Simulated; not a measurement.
**From a trial cell to the properties of AcS in the WC-type structure**

Level of theory: DFT, PBEsol, scalar-relativistic, no spin polarisation; plane waves to 600 eV with PAW datasets, Γ-centred 10×10×8 mesh, 0.05 eV Gaussian smearing. The datasets are the program's generated set soft_2.

The structure was built from a prototype; whether the compound forms in it isn't claimed.

The start:

```yaml
crystal:
  lattice:
    - [4.11622, 0.00000, 0.00000]
    - [-2.05811, 3.56475, 0.00000]
    - [0.00000, 0.00000, 4.01723]
  atoms:
    - { symbol: Ac, position: [0.00000, 0.00000, 0.00000] }
    - { symbol: S, position: [0.66667, 0.33333, 0.50000] }
```

The first steps of the search for zero pressure:

| run | level | k-mesh | kind | V (Å³/atom) | P (GPa) | gap on the mesh (eV) |
| --- | --- | --- | --- | --- | --- | --- |
| 1 | PBEsol | 6×6×6 | fixed cell | 29.47 | -3.7 | metal |

Task: At which volume does PBEsol reach zero pressure?

Result: 27.72 Å³/atom, about 6.0 % under the start.

The steps that followed:

| run | level | k-mesh | kind | V (Å³/atom) | P (GPa) | E − E(final) (meV/atom) | gap on the mesh (eV) |
| --- | --- | --- | --- | --- | --- | --- | --- |
| 2 | PBEsol | 6×6×6 | shape and atoms relaxed, volume fixed | 29.47 | -3.6 | – | metal |
| 3 | PBEsol | 6×6×6 | shape and atoms relaxed, volume fixed | 28.77 | -2.3 | – | metal |
| 4 | PBEsol | 6×6×6 | shape and atoms relaxed, volume fixed | 27.72 | 0.1 | – | metal |
| 5 | PBEsol | 10×10×8 | shape and atoms relaxed, volume fixed | 27.72 | 0.0 | 0.0 | metal |

Cell and atoms are those of this level's equilibrium.

The final structure (symmetry read at 0.01 Å). The structure is hexagonal, space group P-6m2 (No. 187). Conventional cell: a = 4.035 Å, b = 4.035 Å, c = 3.931 Å, α = 90.00°, β = 90.00°, γ = 120.00°. Around Ac (site symmetry -6m2) lie 6 S at 3.05 Å. S (site symmetry -6m2) is surrounded by 6 Ac at 3.05 Å. (Neighbours are counted to 15 % beyond the shortest distance.)

| atom | site | symmetry | x | y | z |
| --- | --- | --- | --- | --- | --- |
| Ac | 1a | -6m2 | 0.0000 | 0.0000 | 0.0000 |
| S | 1f | -6m2 | 0.6667 | 0.3333 | 0.5000 |

- At the final geometry the gap, band path included, is zero (metallic).
- The equation of state gives B0 = 67 GPa and B0′ = 4.1.
- Against the elements' standard states, run alike and uncorrected, the formation energy is -1.86 eV/atom.
- The runs in the table took roughly 2.7 core-minutes.

**Reading the result.**

The calculation's cell holds 27 valence electrons, an odd number. Without magnetic order each band takes two, so one stays part-filled and the crystal must be a metal. A formal count (Ac³⁺, S²⁻) leaves 1 electron a formula unit beyond the anions' closed shells. It goes into the bands above the anion p states, which fits the metal found.

These numbers lack spin–orbit coupling. Spin polarisation wasn't tried.
